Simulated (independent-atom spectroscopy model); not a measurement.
# X-ray reflectivity of LiF / C / Sn / Si

Calculated: specular X-ray reflectivity by Parratt recursion with Névot-Croce roughness and Henke factors; no beam divergence or background; θ is the grazing angle of incidence, not 2θ. Photon energy 10000 eV; layers from the top.

```tsv
layer	density (g/cm³)	thickness (nm)	roughness of its top (nm)
LiF	2.51	6.99	0.19
C	2.03	2.81	0.82
Sn	7.23	37.4	0.39
Si	2.33	substrate	0.96
```

(θ (°), log₁₀ R): (0.070, 0.00), (0.090, 0.00), (0.110, 0.00), (0.130, -0.01), (0.150, -0.01), (0.170, -0.01), (0.190, -0.02), (0.210, -0.04), (0.230, -0.07), (0.250, -0.14), (0.270, -0.26), (0.290, -0.54), (0.310, -0.94), (0.330, -0.97), (0.350, -1.44), (0.370, -1.13), (0.390, -1.36), (0.410, -1.76), (0.430, -1.48), (0.450, -1.65), (0.470, -2.30), (0.490, -2.13), (0.510, -2.07), (0.530, -2.54), (0.550, -3.95), (0.570, -3.14), (0.590, -2.78), (0.610, -2.71), (0.630, -3.03), (0.650, -3.27), (0.670, -2.69), (0.690, -2.54), (0.710, -2.78), (0.730, -3.00), (0.750, -2.74), (0.770, -2.70), (0.790, -2.98), (0.810, -3.30), (0.830, -3.16), (0.850, -3.18), (0.870, -3.57), (0.890, -4.38), (0.910, -4.38), (0.930, -4.20), (0.950, -4.03), (0.970, -3.95), (0.990, -4.10), (1.010, -3.97), (1.030, -3.63), (1.050, -3.54)

The reflectivity stays below one half from 0.29° on. Away from its ends the grid shows 9 minima deeper than 0.02 in log₁₀ R, and log₁₀ R is -3.5 at 1.05°. Above the critical angle this step would barely resolve the fastest fringes.
